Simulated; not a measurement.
ZnCu$_{2}$GeS$_{4}$:
```xyz
8
Lattice="-2.6533 2.6533 5.2637 2.6533 -2.6533 5.2637 2.6533 2.6533 -5.2637" Properties=species:S:1:pos:R:3 pbc="T T T"
Cu     0.0000     0.0000     0.0000
Cu     0.0000     2.6533     2.6319
Zn     2.6533     0.0000     2.6319
Ge     0.0000     0.0000     5.2637
S      1.2858     1.3264     3.9698
S      1.3675     1.3269    -1.2939
S      1.3264    -1.2858     6.5576
S      1.3269     3.9391     1.2939
```

Relaxed with r²SCAN. Special points in fractions of this cell's reciprocal vectors: Γ (0.000, 0.000, 0.000); X (0.000, 0.000, 0.500); P (0.250, 0.250, 0.250); N (0.000, 0.500, 0.000); M (0.500, 0.500, -0.500); S (0.314, 0.686, -0.314); S0 (-0.314, 0.314, 0.314); R (-0.127, 0.127, 0.500); G (0.500, 0.500, -0.127).

Q: List the band energies nearest the valence-band maximum at these points for DFT-r²SCAN with spin–orbit coupling with PAW potentials.

A: In eV from the valence-band maximum; about four levels below and three above (degenerate sets whole), none deeper than 8.9 eV; points with the same levels are listed once.

```tsv
k	below	above
Γ	-0.09 -0.09 0.00 0.00	1.01 1.01 2.21 2.21
X	-0.47 -0.47 -0.42 -0.42	1.14 1.14 2.81 2.81
P	-0.66 -0.61 -0.50 -0.42	1.40 1.40 3.27 3.27
N	-1.02 -1.02 -0.47 -0.47	2.18 2.18 3.46 3.46
M	-0.89 -0.89 -0.88 -0.88	1.78 1.78 2.39 2.39
S	-0.78 -0.75 -0.47 -0.43	1.98 1.99 2.88 2.88
R	-0.67 -0.60 -0.56 -0.55	1.38 1.38 2.99 2.99
```

Space group I-4. The r²SCAN relaxation kept the symmetry of its start. No spin polarisation was allowed.

Potentials: the later of the program's two PAW sets.
